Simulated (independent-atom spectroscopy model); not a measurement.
## Ion backscattering of Cs₂KCrCl₆

Material: Cs₂KCrCl₆, density 3.115 g/cm³ (from a DFT-relaxed cell). Simulated ion backscattering from a thin film (Rutherford cross sections with L'Ecuyer screening, mean atomic weights, no energy loss or resonances); ideal resolution, and atoms about as light as the ion give no peak.

Conditions: 2 MeV ⁴He ions, scattering angle 170°.

```tsv
energy (keV)	assignment	relative intensity	kinematic factor	cross section (b/sr)
1275	Cl	28.2	0.6375	0.370
1330	K	5.9	0.6651	0.464
1472	Cr	9.5	0.7362	0.746
1775	Cs	100.0	0.8873	3.93
```

Task: How do the shares of the listed intensity compare with the atomic fractions?

Result: Cs: 69.6 % of the intensity, 20.0 % of the atoms; Cl: 19.7 % of the intensity, 60.0 % of the atoms; Cr: 6.6 % of the intensity, 10.0 % of the atoms; K: 4.1 % of the intensity, 10.0 % of the atoms. The Rutherford cross section grows roughly as Z².
